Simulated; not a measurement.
Data:

LaN (rock salt)

```xyz
4
Lattice="0.0000 5.3104 5.3104 2.6552 2.6552 5.3104 2.6552 2.6552 0.0000" Properties=species:S:1:pos:R:3 pbc="T T T"
La     2.6552     2.6552     2.6552
La     2.6552     5.3104     5.3104
N      0.0000     0.0000     0.0000
N      2.6552     5.3104     2.6552
```

The atoms are displaced by Q × the pattern below (from a DFPT mode at X = (0.5, 0.5, 0.0), largest move 1; Q in Å), at fixed cell. It is one choice among 2 degenerate patterns. (q is in reciprocal vectors of the primitive cell; the cell shown is doubled to hold the pattern.)

```tsv
atom	x	y	z
La1	0.000	-0.168	0.000
La2	0.000	0.168	0.000
N3	0.000	-1.000	0.000
N4	0.000	1.000	0.000
```

Level of theory: PBE (plane waves to 420 eV, PAW, scalar-relativistic). k mesh 15×15×15 (Γ-centred), Fermi-Dirac smearing 0.05 eV. The energy includes the smearing's −TS. With partly filled bands, energies and forces of such displacements shift with the k mesh and the smearing. At this level the bands of LaN touch or barely overlap. LaN is run without spin polarisation. LaN was relaxed with its symmetry unable to fall. The relaxation of LaN began in P3_121 and ended in this group. The zero of ΔE is the undisplaced structure.

The scan covers Q from -0.176 to 0.176 Å in 13 points.

Is this a single well or a double well?

A double well: the undisplaced structure is a maximum between two minima.

Which space group does the distorted structure have?

Cmcm (No. 63), lowered from Fm-3m.

What is the energy change at Q = 0.176 Å?

10.6 meV/cell.

By a smooth curve through the points, how far does the most displaced atom move to reach the deepest minimum?

0.090 Å from zero.

What harmonic wavenumber does the curvature at Q = 0 give?

88i cm⁻¹.

(A displaced cell: forces are minus the slopes of the energy, force constants its curvatures, and phonons follow from these.)
